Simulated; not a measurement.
RbBr:
```
CELL_PARAMETERS angstrom
      0.00000     3.50893     3.50893
      3.50893     0.00000     3.50893
      3.50893     3.50893     0.00000
ATOMIC_POSITIONS crystal
  Rb 0.00000 0.00000 0.00000
  Br 0.50000 0.50000 0.50000
```

Relaxed with plane-wave PAW PBE. Indices refer to the conventional cell of Fm-3m, a = b = c = 7.0179 Å, α = β = γ = 90.00°.

Problem. Simulate the powder diffraction pattern (neutron, λ = 1.5401 Å; lines above 1 %) up to 2θ = 90°.

Solution. Simulated powder pattern, neutron, λ = 1.5401 Å (kinematic, ideal powder, no thermal factors, coherent scattering alone; the 30 strongest lines at most, above 1 %, up to 2θ = 90°):

| 2θ (°) | d (Å) | I/Imax (%) | hkl |
|---|---|---|---|
| 25.35 | 3.509 | 97 | (200) |
| 36.16 | 2.481 | 100 | (220) |
| 44.68 | 2.026 | 46 | (222) |
| 52.07 | 1.754 | 26 | (400) |
| 58.78 | 1.569 | 87 | (420) |
| 65.03 | 1.433 | 75 | (422) |
| 76.74 | 1.241 | 30 | (440) |
| 82.35 | 1.170 | 70 | (442)+(600) |
| 87.89 | 1.110 | 53 | (620) |

The cell was relaxed with PBE under the symmetry of its start.

Potentials: the later of the program's two PAW sets.
